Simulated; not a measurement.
An input:

Input:
```yaml
crystal:
  lattice:
    - [0.0, 2.96239, 2.96239]
    - [2.96239, 0.0, 2.96239]
    - [2.96239, 2.96239, 0.0]
  atoms:
    - { symbol: Ce, position: [0.0, 0.0, 0.0] }
    - { symbol: P, position: [0.5, 0.5, 0.5] }
kpoints:
  mp_grid: { grid: [12, 12, 12] }
hamiltonian:
  xc: r2scan
  pseudopotentials: { kind: paw }
magnetization: { spin_polarized: true }
scf:
  occupations: { method: gaussian, width: 0.05 }
relax:
  f_tol: 0.01
  max_steps: 60
  cell: { stress_tol: 0.008 }
output: { eigenvalues: true, populations: true }
```

Q: How many symmetry operations and irreducible k-points will the run report?

A: 48 operations, 72 of 1728 k-points.

Q: With a cutoff of 500 eV, how many plane waves at Γ?

A: 1363.

It took around 110 core-seconds (rough) on shared server cores.

Space group Fm-3m (rock salt). The first step of the workflow began from a Materials Project structure, measured or hypothetical; the Crystallography Open Database files this formula in space group No. 225, but the cells were not matched. Whether it is the stable phase at ambient conditions was not checked. The cell was relaxed with r²SCAN under the symmetry of its start; whether a distortion lowers the energy is not shown. The run started spin-polarised (starting moments are left out of the input above) and ended ferromagnetic; the last run of the workflow is ferromagnetic too, chosen from 3 collinear starts compared on coarse meshes (ties went to the first, and starts can fall back to one state), not a proven ground state. The 4f shell is in the valence, and the state reached may lie above the lowest one. No Hubbard U is applied. Scalar-relativistic: spin–orbit coupling is off unless named, which matters more the heavier the elements.

Potentials: the later of the program's two PAW sets.

The program is a plane-wave DFT code.
